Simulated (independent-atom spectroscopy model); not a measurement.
Calculated: specular X-ray reflectivity by Parratt recursion with Névot-Croce roughness and Henke factors; no beam divergence or background; θ is the grazing angle of incidence, not 2θ. Photon energy 17479.3 eV (λ = 0.7093 Å).

Q: A film of Al lies on Al₂O₃ (density 3.95 g/cm³, roughness 0.9 nm). What thickness, density and surface roughness give this curve?

```
θ (°)  log₁₀ R
 0.07     0.00
 0.09    -0.01
 0.11    -0.02
 0.13    -0.03
 0.15    -2.98
 0.17    -1.43
 0.19    -1.78
 0.21    -3.20
 0.23    -2.19
 0.25    -2.33
 0.27    -3.32
 0.29    -2.87
 0.31    -2.73
 0.33    -3.29
 0.35    -3.55
 0.37    -3.14
 0.39    -3.36
 0.41    -3.97
 0.43    -3.62
 0.45    -3.55
 0.47    -3.97
 0.49    -4.11
 0.51    -3.85
 0.53    -4.00
 0.55    -4.38
 0.57    -4.23
 0.59    -4.17
 0.61    -4.42
 0.63    -4.57
 0.65    -4.43
 0.67    -4.51
 0.69    -4.73
 0.71    -4.72
 0.73    -4.68
 0.75    -4.82
 0.77    -4.94
 0.79    -4.90
 0.81    -4.94
 0.83    -5.08
 0.85    -5.12
 0.87    -5.11
 0.89    -5.19
 0.91    -5.28
 0.93    -5.30
 0.95    -5.34
 0.97    -5.42
 0.99    -5.47
 1.01    -5.50
 1.03    -5.55
 1.05    -5.62
 1.07    -5.66
 1.09    -5.69
 1.11    -5.75
 1.13    -5.81
 1.15    -5.84
 1.17    -5.89
 1.19    -5.95
 1.21    -5.99
 1.23    -6.03
 1.25    -6.08
```

A: The curve was made with thickness 28.1 nm, density 2.56 g/cm³ and roughness 0.3 nm. In a fit the fringe spacing fixes the thickness, the fringe contrast the density (the film is lighter than the substrate, whose critical angle can dominate), and the decay at high angle the roughness. Three successive clear minima on this grid, from 0.63° to 0.77°, give λ/(2Δsin θ) ≈ 29 nm without a refraction correction.
